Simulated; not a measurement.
# MgSb2P2O10: Sb-123 nuclear quadrupole resonance

Cell: a computed structure from the Materials Project (it need not be an observed phase), taken as it stands.

```
Mg Sb P O
1.0
     5.49451    0.00000    0.00000
    -0.40053    5.50640    0.00000
    -2.43468   -2.42205    7.10122
Mg Sb P O
1 2 2 10
Direct
  0.74619 0.39603 0.70598
  0.00928 0.98926 0.49850
  0.02330 0.03651 0.04259
  0.31422 0.60590 0.72566
  0.66562 0.39333 0.26792
  0.60126 0.68375 0.85480
  0.31539 0.31582 0.60972
  0.37463 0.30250 0.15823
  0.70603 0.68634 0.36861
  0.08243 0.92185 0.26941
  0.90643 0.08796 0.71526
  0.26494 0.76747 0.58736
  0.10924 0.61808 0.81953
  0.75762 0.26582 0.42792
  0.82342 0.32940 0.13369
```

Atom numbers follow the list; atoms alike are taken as one site, whose name carries the number of the first.

All values are calculated (DFT, r2SCAN, plane waves and PAW, scalar-relativistic, 500 eV cutoff, Γ-centred 6×6×5 k-points, Fermi–Dirac smearing 0.05 eV), not measured.

Sb-123: I = 7/2, Q = -692.0 mb (year-2017 value). Static lattice, zero field.

(1) Predict the zero-field Sb-123 lines of each site.

(2) And for Sb-121 (I = 5/2, Q = -543.0 mb) on Sb2?

Answers

(1) For I = 7/2 and η = 0 the lines are |C_Q|/14 times 1, 2 and 3; η shifts the lowest up most.

| site | atoms | V_zz (10²¹ V/m²) | C_Q (MHz) | η | line frequencies (MHz) |
| --- | --- | --- | --- | --- | --- |
| Sb2 | 2 | -31.6 | 528 | 0.25 | 45.2, 73.3, 112.5 |
| Sb3 | 3 | -24.5 | 409 | 0.07 | 29.7, 58.3, 87.6 |

(2) C_Q scales with Q to 415 MHz, with lines at 66.2, 122.9 MHz.

At this cell the principal stresses reach 6 GPa in size with r2SCAN, which can matter for small gradients. The largest force is 0.7 eV/Å, so the atoms aren't at the calculated equilibrium and relaxing them would move these values. Without spin–orbit coupling (the program notes it for Sb) the gradients can shift by some per cent, and by up to a factor of two, as the program warns. With these PAW files V_zz is typically within 2 to 3 % of all-electron values, but misses above 10 % occur on Sb.

The run took 9.8 min of wall time (9.8 min of CPU time) and 1.7 GiB at its peak, on 1 thread of Intel Xeon Processor @ 2.50GHz (Skylake/Cascade Lake) (x86_64; 62 cores open to the job, memory cap 3.0 GiB, no GPU), a shared host with a load of 0.9 a core.
